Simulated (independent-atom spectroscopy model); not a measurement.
X-ray reflectivity of Al₂O₃ / Hf / In / Si

Calculated: specular X-ray reflectivity by Parratt recursion with Névot-Croce roughness and Henke factors; no beam divergence or background; θ is the grazing angle of incidence, not 2θ. Photon energy 8047.8 eV; layers from the top.

```
layer  density (g/cm³)  thickness (nm)  roughness of its top (nm)
Al₂O₃             3.55            40.6                       0.14
   Hf            12.51            39.9                       0.34
   In             6.32            5.49                       0.21
   Si             2.33       substrate                       0.92
```

| θ (°) | log₁₀ R |
| --- | --- |
| 0.06 | 0.00 |
| 0.07 | 0.00 |
| 0.08 | 0.00 |
| 0.09 | 0.00 |
| 0.1 | 0.00 |
| 0.11 | 0.00 |
| 0.12 | 0.00 |
| 0.13 | -0.01 |
| 0.14 | -0.01 |
| 0.15 | -0.01 |
| 0.16 | -0.01 |
| 0.17 | -0.01 |
| 0.18 | -0.01 |
| 0.19 | -0.01 |
| 0.2 | -0.01 |
| 0.21 | -0.01 |
| 0.22 | -0.01 |
| 0.23 | -0.02 |
| 0.24 | -0.02 |
| 0.25 | -0.02 |
| 0.26 | -0.03 |
| 0.27 | -0.05 |
| 0.28 | -0.13 |
| 0.29 | -0.81 |
| 0.3 | -0.13 |
| 0.31 | -0.10 |
| 0.32 | -0.15 |
| 0.33 | -0.29 |
| 0.34 | -0.29 |
| 0.35 | -0.18 |
| 0.36 | -0.14 |
| 0.37 | -0.14 |
| 0.38 | -0.19 |
| 0.39 | -0.28 |
| 0.4 | -0.34 |
| 0.41 | -0.31 |
| 0.42 | -0.28 |
| 0.43 | -0.29 |
| 0.44 | -0.39 |
| 0.45 | -0.59 |
| 0.46 | -0.84 |
| 0.47 | -1.08 |
| 0.48 | -1.18 |
| 0.49 | -1.16 |
| 0.5 | -1.06 |
| 0.51 | -0.99 |
| 0.52 | -1.02 |
| 0.53 | -1.19 |
| 0.54 | -1.49 |
| 0.55 | -1.87 |
| 0.56 | -2.16 |
| 0.57 | -2.04 |
| 0.58 | -1.71 |
| 0.59 | -1.49 |
| 0.6 | -1.43 |
| 0.61 | -1.52 |
| 0.62 | -1.71 |
| 0.63 | -1.91 |
| 0.64 | -2.04 |
| 0.65 | -2.20 |

The reflectivity stays below one half from 0.44° on. Away from its ends the grid shows 5 minima deeper than 0.02 in log₁₀ R, and log₁₀ R is -2.2 at 0.65°.
